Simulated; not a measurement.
Consider the following.

SbPd:
```
SbPd
1.0
    3.35728     0.00000     0.00000
    0.00000     3.35728     0.00000
    0.00000     0.00000     3.35728
Pd Sb
1 1
Direct
  0.00000   0.00000   0.00000
  0.50000   0.50000   0.50000
```

This is the PBEsol-relaxed structure.

Problem. All from PBEsol (plane waves, PAW), unless another level is named. Predict the Hill bulk and shear moduli.

Solution. 127 and 17.5 GPa.

Problem. And the elastic constants (relaxed ions, GPa)?

Solution. C11 = 140, C12 = 120, C44 = 25.4.

Space group Pm-3m (CsCl type). The cell is a constructed one: a structure type filled with these elements; neither database checked (COD, Materials Project) lists it. COD files the formula under space group No. 194. Its standing as an ambient phase is unchecked. The cell was relaxed with PBEsol under the symmetry of its start; its stability against distortions is not shown here. The run is not spin-polarised. As this level gives no gap, shear constants depend on the k-mesh and smearing (Fermi–Dirac, 0.1 eV here). Spin–orbit coupling is left out wherever it is not named.

Potentials: the earlier of the program's two PAW sets. The files were generated under PBE; for other functionals the program regenerates the frozen cores, and for LDA and PBEsol the local potential too.
